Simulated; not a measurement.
In the unnamed program at the PBE level (PAW), AlN in the rock salt structure (Fm-3m) relaxes to a = 4.070 Å. Al has 6 nearest neighbours from 2.03 Å (octahedral); N has 6 nearest neighbours from 2.03 Å (octahedral). Its formation energy from the elements is -1.19 eV/atom, with no fitted shifts.

It is gapped at this level: 4.44 eV (indirect). The valence maximum lies at Γ and the conduction minimum at X (3 equivalent valleys). Electrons at the band edge weigh 0.33, 0.33, 0.58 mₑ (principal values).

The bulk modulus is 251 GPa.

This is a known high-pressure phase of the composition, computed here at zero pressure and temperature. Symmetry was held in the PBE relaxation; its stability against distortions is not shown here. The references are the lowest solids computed at this level, not always the standard phases (solids in place of the gases).

Potentials: the earlier of the program's two PAW sets.
